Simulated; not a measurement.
# Property card for BeTe

BeTe:
```cif
data_BeTe
_chemical_formula_sum 'Be1 Te1'
_space_group_name_H-M_alt 'Pm-3m'
_space_group_IT_number 221
_space_group_name_Hall '-P 4 2 3'
_cell_length_a 3.37271
_cell_length_b 3.37271
_cell_length_c 3.37271
_cell_angle_alpha 90.000
_cell_angle_beta 90.000
_cell_angle_gamma 90.000
loop_
_atom_site_label
_atom_site_type_symbol
_atom_site_symmetry_multiplicity
_atom_site_Wyckoff_symbol
_atom_site_fract_x
_atom_site_fract_y
_atom_site_fract_z
_atom_site_occupancy
Be1 Be 1 a 0.00000 0.00000 0.00000 1
Te1 Te 1 b 0.50000 0.50000 0.50000 1
```

Space group Pm-3m (No. 221), CsCl type; conventional cell a = b = c = 3.3727 Å, α = β = γ = 90.00°.

Method: plane-wave PAW r²SCAN. Structure relaxed to zero pressure with the same functional. Other levels are named where they apply.

Cell and energy:

| Property | Value |
|---|---|
| Volume per atom | 19.18 Å³ |
| Density | 5.91 g/cm³ |
| Formation energy from the elements (no fitted shifts) | 0.86 eV/atom |

Electronic structure:

| Item | Result |
|---|---|
| Electronic character | metallic (no gap) |
| Density of states at the Fermi level | 0.48 states/eV per atom (mean over ±0.08 eV) |

Mechanics:

| Property | Value |
|---|---|
| Bulk modulus (Birch–Murnaghan fit) | 58.4 GPa |
| Pressure derivative B′ | 4.0 |
| Elastic constants (relaxed ions, GPa) | C11 = 71.8, C12 = 49.3, C44 = -13.4 |
| Mechanical stability | unstable (C has a negative eigenvalue) |

A made-up cell: these elements were put on the sites of a structure type; neither database checked (COD, Materials Project) lists it. COD files the formula under space group No. 216, so this cell is another polymorph or a model. It is not the stable phase: its formation energy from the elements is positive, and its negative C44 makes it unstable to shear. Symmetry was held in the r²SCAN relaxation. As this level gives no gap, shear constants depend on the k-mesh and smearing (Fermi–Dirac, 0.1 eV here). The references are the lowest solids computed at this level, not always the standard phases. Scalar-relativistic: spin–orbit coupling is off unless named, which matters more the heavier the elements.

Potentials: the later of the program's two PAW sets.
